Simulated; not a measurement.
**Property card for Co3S4**

Co3S4:
```xyz
14
Lattice="0.0000 4.7221 4.7221 4.7221 0.0000 4.7221 4.7221 4.7221 0.0000" Properties=species:S:1:pos:R:3 pbc="T T T"
Co     3.5416     5.9027     5.9027
Co     3.5416     3.5416     3.5416
Co     5.9027     5.9027     3.5416
Co     5.9027     3.5416     5.9027
Co     7.0832     7.0832     7.0832
Co     0.0000     0.0000     0.0000
S      3.4300     3.4300     1.2921
S      3.6532     5.7911     3.6532
S      1.2921     3.4300     3.4300
S      5.7911     5.7911     5.7911
S      3.4300     1.2921     3.4300
S      3.6532     3.6532     5.7911
S      1.2921     1.2921     1.2921
S      5.7911     3.6532     3.6532
```
The run is spin-polarised; directions of the spins, atom by atom: 0 0 0 0 ↓ ↑ 0 0 0 0 0 0 0 0.

Space group Fd-3m (No. 227); conventional cell a = b = c = 9.4442 Å, α = β = γ = 90.00°.

Method: the unnamed program at the r²SCAN level (PAW). Structure relaxed to zero pressure with the same functional. Other levels are named where they apply.

**Cell and energy**

- Volume per atom: 15.04 Å³
- Density: 4.81 g/cm³
- Formation energy from the elements (no fitted shifts): -0.54 eV/atom

**Electronic structure**

- Band gap = 0.48 eV (indirect)
- Valence-band maximum = at L
- Conduction-band minimum = on the X–U line, 31 % of the way from X
- Smallest direct gap on the standard path = 0.62 eV

**Magnetism**

- Magnetic order: antiferromagnetic
- Net moment: 0.00 μB per atom

The first step of the workflow began from a Materials Project structure, measured or hypothetical; the Crystallography Open Database files this formula in space group No. 227, but the cells were not matched. Whether it is the stable phase at ambient conditions was not checked. The cell was relaxed with r²SCAN under the symmetry of its start, as lowered by the spin order; whether a distortion lowers the energy is not shown. Magnetic state: antiferromagnetic, chosen from 2 collinear starts compared on coarse meshes (ties went to the first, and starts can fall back to one state), not a proven ground state. Other orbital occupations within this spin state were not tried. No Hubbard U is applied. Point labels follow the cell and symmetry of the run, lower than the named group. The references are the lowest solids computed at this level, not always the standard phases.

Potentials: the earlier of the program's two PAW sets. The files were generated under PBE; for other functionals the program regenerates the frozen cores, and for LDA and PBEsol the local potential too.
